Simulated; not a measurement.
The relaxed structure here is a generated cell of Zr: the first start was made by a random draw of sites in a space group, and the end was not matched to a known phase here, so it may be hypothetical. Known forms of Zr include space group No. 194.

The end point of a relaxation of Zr. Calculation: r2SCAN (plane waves to 500 eV, PAW, scalar-relativistic).

```xyz
3
Lattice="1.6068 -2.7139 0.0000 1.6068 2.7139 0.0000 0.0000 0.0000 8.0136" Properties=species:S:1:pos:R:3 pbc="T T T"
Zr     1.6068     0.0000     2.5525
Zr     1.6068     0.0000     5.4611
Zr     0.0000     0.0000     0.0000
```

Task: Find the space group and the Wyckoff positions (tolerance 0.01 Å).

Result: Space group Cmmm (No. 65); a = 3.214 Å, b = 5.428 Å, c = 8.014 Å, α = β = γ = 90.00°

```
atom  site  symmetry       x       y       z
----  ----  --------  ------  ------  ------
Zr      4l       mm2  0.0000  0.5000  0.3185
Zr      2a       mmm  0.0000  0.0000  0.0000
```

Task: Give the shortest distances between elements (the closest pairs, up to four, under 3.6 Å).

Result: Zr–Zr 2.91 Å.

Volume per atom: 23.30 Å³
Band gap: zero (metallic)
Density of states at the Fermi level: about 1.2 states/eV/atom (0.05 eV Fermi–Dirac broadening, 17×17×6 k-mesh)

No spin polarisation in the result.

The run could not lower the symmetry of its start; a shaken copy of this end point relaxes with r2SCAN to R-3m (No. 166), 0.13 eV/atom lower.
